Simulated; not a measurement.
One crystal and one scan (frozen-phonon scan) at two levels, PBE (plane waves to 420 eV, PAW, scalar-relativistic) and PBEsol (plane waves to 420 eV, PAW, scalar-relativistic), each from its own relaxed cell and on its own mesh. The cell shown is that of PBE.

Relaxed hypothetical Be (diamond):

```yaml
crystal:
  lattice:
    - [0.00000, 4.89739, 4.89739]
    - [2.44869, 0.00000, 2.44869]
    - [2.44869, 2.44869, 0.00000]
  atoms:
    - { symbol: Be, position: [0.37500, 0.75000, 0.75000] }
    - { symbol: Be, position: [0.87500, 0.75000, 0.75000] }
    - { symbol: Be, position: [0.25000, 0.50000, 0.50000] }
    - { symbol: Be, position: [0.75000, 0.50000, 0.50000] }
```

A phonon eigenvector at L = (0.5, 0.0, 0.0) is frozen into this cell: atom i moves by Q times the vector below, so Q is the largest atomic displacement, in Å. The cell is held. (q is in reciprocal vectors of the primitive cell; the cell shown is doubled to hold the pattern.)

```
atom       x       y       z
----  ------  ------  ------
Be1   -0.577   0.577   0.577
Be2    0.577  -0.577  -0.577
Be3    0.577  -0.577  -0.577
Be4   -0.577   0.577   0.577
```

Be was placed on the diamond prototype; in this space group it isn't among the measured cells at hand, so it is a hypothetical phase, unless it forms under other conditions; the measured ambient cells at hand have space group No. 194. Be was relaxed with its symmetry unable to fall. With partly filled bands, energies and forces of such displacements shift with the k mesh and the smearing. Percentages come from the unrounded values.

Results of PBE:

| Property | Value |
|---|---|
| Lattice constant a (Å) | 4.897 |
| Harmonic wavenumber from the curvature (finite differences) (cm⁻¹ (negative: imaginary)) | -353 |

Q: Estimate the PBEsol values.

A: 
```json
[
 {"quantity": "Lattice constant a (Å)", "PBEsol": "4.874", "PBE − PBEsol": "+0.023 (+0.5 %)"},
 {"quantity": "Harmonic wavenumber from the curvature (finite differences) (cm⁻¹ (negative: imaginary))", "PBEsol": "-364", "PBE − PBEsol": "+11 (+2.9 %)"}
]
```

PBE gives the higher value for: lattice constant a; harmonic wavenumber from the curvature. Neither level is exact: the differences show how much the result hangs on the functional.

(A displaced cell: forces are minus the slopes of the energy, force constants its curvatures, and phonons follow from these.)
